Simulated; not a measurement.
Each is relaxed and computed with an electronic-structure code at the PBE level (PAW). Which is the only metal?
(A) SiGe, I-4m2 (Pearson symbol tI20)
(B) SiC, 6H polytype
(C) SiSnGeC, R3m (C on 3a, Si on 3a, Ge on 3a, Sn on 3a)
(D) SnC, wurtzite

C, SiSnGeC, R3m (C on 3a, Si on 3a, Ge on 3a, Sn on 3a). SiSnGeC: metal; SiGe: gap 0.33 eV (direct); SiC: gap 2.02 eV (indirect); SnC: gap 0.80 eV (direct). Typed or built starts, not in the databases checked: SiSnGeC, R3m (C on 3a, Si on 3a, Ge on 3a, Sn on 3a); SiGe, I-4m2 (Pearson symbol tI20); SnC, wurtzite. All cells were relaxed under the symmetry of their starts (and spin orders); stability against distortions was not tested throughout. Scalar-relativistic: spin–orbit coupling is off unless named, which matters more the heavier the elements.

Potentials: the earlier of the program's two PAW sets.
